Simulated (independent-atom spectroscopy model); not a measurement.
Simulated ion backscattering from a thin film (Rutherford cross sections with L'Ecuyer screening, mean atomic weights, no energy loss or resonances); ideal resolution, and atoms about as light as the ion give no peak. Conditions: 2 MeV ⁷Li ions, scattering angle 170°.

Question: Which composition gives this spectrum?

```
energy (keV)  relative intensity
         309                 5.9
        1288                28.9
        1454               100.0
```

In this model the signal per atom, relative to the largest, is 0.0297 for the peak at 309, 0.577 for the peak at 1288, 1.00 for the peak at 1454.

A. Sr₂CuO₄
B. Sr₂CuO₃
C. Sr₂Cu₃O₅
D. SrCu₂O₂

Answer: A. Assignments: 309 O, 1288 Cu, 1454 Sr. Intensity over signal per atom gives O 5.9/0.0297 ≈ 200, Cu 28.9/0.577 ≈ 50, Sr 100.0/1.00 ≈ 100, in the ratio 4 : 1 : 2.
